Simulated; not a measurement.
The relaxed structure here is a generated cell of B: the first start was made by placing the elements on the sites of a structure type, and the end was not matched to a known phase here, so it may be hypothetical.

The end point of a relaxation of B. Computed with PBE (plane waves to 420 eV, PAW, scalar-relativistic).

```xyz
2
Lattice="-1.1240 1.1240 2.6727 1.1240 -1.1240 2.6727 1.1240 1.1240 -2.6727" Properties=species:S:1:pos:R:3 pbc="T T T"
B      0.0000     1.1240     1.3364
B      0.0000     0.0000     0.0000
```

Q: Determine the symmetry and give the standard cell with its independent sites.

A: Space group I4₁/amd, origin choice 1 (No. 141); a = 2.2479 Å, b = 2.2479 Å, c = 5.3455 Å, α = 90.00°, β = 90.00°, γ = 90.00°

```json
[
 {"atom": "B", "site": "4a", "symmetry": "-4m2", "x": "0.0000", "y": "0.0000", "z": "0.0000"}
]
```

Q: Give the shortest distances between elements (the closest pairs, up to four, under 3.6 Å).

A: B–B 1.75 Å.

The volume per atom is 6.75 Å³ and the band gap is zero (metallic). The density of states at the Fermi level is about 0.14 states/eV/atom (0.05 eV Fermi–Dirac broadening, 29×29×29 k-mesh).

No spin polarisation in the result.

The run could not lose the symmetry of its start, so the end can be a saddle point.

All atoms sit on sites fixed by symmetry, so only the cell could relax.
